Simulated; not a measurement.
Si:
```
CELL_PARAMETERS angstrom
      3.82521     0.00000     0.00000
     -1.91261     3.31273     0.00000
      0.00000     0.00000     6.32354
ATOMIC_POSITIONS crystal
  Si 0.33333 0.66667 0.06298
  Si 0.66667 0.33333 0.93702
  Si 0.66667 0.33333 0.56298
  Si 0.33333 0.66667 0.43702
```

Relaxed with PBEsol. Independent-particle spectrum: no excitons, no local fields, no scissors shift; 0.1 eV broadening; ε₁ of the summed bands alone.

**Question.** Tabulate the dielectric function from PBEsol in a plane-wave PAW code.

**Answer.** 

```
E (eV)   ε₁ xx  ε₂ xx   ε₁ zz  ε₂ zz
------  ------  -----  ------  -----
0.0      13.77   0.00   14.83   0.00
0.5      14.01   0.00   15.13   0.00
1.0      14.78   0.00   16.11   0.00
1.5      16.39   0.00   18.26   0.01
2.0      19.84   0.43   24.08   0.80
2.5      26.23   3.11   29.00  10.15
3.0      37.16  11.84   29.68  24.81
3.5       9.07  48.92    4.88  39.73
4.0      -7.22  35.74   -3.54  36.61
4.5     -13.26  18.41  -13.31  18.13
5.0     -10.87  12.11  -11.30  10.84
5.5      -9.40   8.43   -9.09   6.46
6.0      -7.69   5.71   -6.93   6.03
6.5      -6.71   4.04   -5.98   4.21
7.0      -5.38   2.87   -5.28   3.26
7.5      -4.44   2.26   -4.52   2.39
8.0      -3.85   1.81   -3.77   1.83
8.5      -3.22   1.38   -3.28   1.39
9.0      -2.68   1.03   -2.76   1.07
9.5      -2.21   0.87   -2.31   0.83
10.0     -1.88   0.80   -1.91   0.71
10.5     -1.68   0.66   -1.58   0.62
11.0     -1.38   0.50   -1.36   0.51
11.5     -1.14   0.45   -1.13   0.43
12.0     -0.97   0.40   -0.91   0.40
```

**Question.** From ε at 2.9 eV (xx: 33.08 + 9.79i), find n, k, the normal reflectivity and the absorption coefficient.

**Answer.** n = 5.81, k = 0.841, R = 51 %, α = 2kE/ħc = 250000 cm⁻¹.

With all bands, ε∞ without local fields is 13.8 (xx = yy), 14.8 (zz). DFPT, with local fields, gives 13.0 (xx = yy), 14.1 (zz).

Space group P6_3/mmc. The first step of the workflow began from a Materials Project structure, measured or hypothetical; the Crystallography Open Database copy checked does not list it. It is not the phase usual at ambient conditions (space group No. 227). The cell was relaxed with PBEsol under the symmetry of its start; its stability against distortions is not shown here.

Potentials: the earlier of the program's two PAW sets. The files were generated under PBE; for other functionals the program regenerates the frozen cores, and for LDA and PBEsol the local potential too.
